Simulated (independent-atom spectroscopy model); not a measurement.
**Si₃N₄: microprobe k-ratios**

Material: Si₃N₄, density 3.17 g/cm³ (nominal value). k-ratios are calculated against notional pure-element standards by Monte Carlo with 8000 tracks; absorption is included, secondary fluorescence is not, and H to Be give no line. Absorption of lines under 1 keV comes from tables that are poor there, so their k-ratios are uncertain by tens of per cent; lines near an edge of the matrix are ill-defined too.

Beam 10 keV at normal incidence, take-off angle 52.5°.

```
 line  mass share (%)  k-ratio  k / mass fraction  escaping fraction  mean depth (nm)
Si Kα            60.1    0.560               0.93               0.95              280
 N Kα            39.9    0.197               0.49               0.37              320
```

Run: 0.44 s of CPU time on 1 thread of Intel(R) Xeon(R) Processor @ 2.60GHz (shared host), peak memory 0.87 GiB. The time includes the standards where they had not yet been cached.
